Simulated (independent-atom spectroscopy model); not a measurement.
Simulated ion backscattering from a thin film (Rutherford cross sections with L'Ecuyer screening, mean atomic weights, no energy loss or resonances); ideal resolution, and atoms about as light as the ion give no peak. Conditions: 2 MeV ⁴He ions, scattering angle 170°.

Problem. Which composition gives this spectrum?

```csv
energy (keV),relative intensity
147,0.077
1215,9.4
1832,100.0
```

In this model the signal per atom, relative to the largest, is 0.000772 for the peak at 147, 0.0472 for the peak at 1215, 1.00 for the peak at 1832.

A. Li₂Ta₂S
B. LiTaS₂
C. LiTa₂S₄
D. Li₂Ta₃S₆

Solution. B. Assignments: 147 Li, 1215 S, 1832 Ta. Intensity over signal per atom gives Li 0.077/0.000772 ≈ 100, S 9.4/0.0472 ≈ 200, Ta 100.0/1.00 ≈ 100, in the ratio 1 : 2 : 1.
